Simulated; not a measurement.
## Notes on Al$_{3}$Ir

```yaml
crystal:
  lattice:
    - [3.78613, 0.00000, 0.00000]
    - [0.00000, 3.78613, 0.00000]
    - [0.00000, 0.00000, 3.78613]
  atoms:
    - { symbol: Ir, position: [0.00000, 0.00000, 0.00000] }
    - { symbol: Al, position: [0.00000, 0.50000, 0.50000] }
    - { symbol: Al, position: [0.50000, 0.00000, 0.50000] }
    - { symbol: Al, position: [0.50000, 0.50000, 0.00000] }
```

The numbers come from plane-wave PAW DFT: r2SCAN, no spin polarisation, 500 eV, 9×9×9 Γ-centred k points, fermi-dirac occupations (width 0.0889 eV). Nothing was relaxed.

**Stress.** The pressure is 8.8 GPa (compression positive), so with the atoms held at these fractions the cell would first expand.
**Electronic structure.** It is a metal, with about 0.9 states/eV a cell as the mean within 0.25 eV of the Fermi level, mostly Al p (48 %) and Ir d (23 %).
**Formation energy.** -0.53 eV an atom against the elements' usual phases (free molecules for gases, crystals otherwise, with no correction for O₂ or N₂), so it is bound against them; other compounds may still compete. Relaxing would lower it.
**Charges.** Bader charges in e: Al +1.74, Ir -5.23. In the mean Al gives up most and Ir takes most.

Origin: a known structure type with other elements, at an estimated volume, so it need not be a known compound.

The run behind this (4 atoms in its input) took 44 s (wall time) on one thread (processor not recorded). The program was a development build.
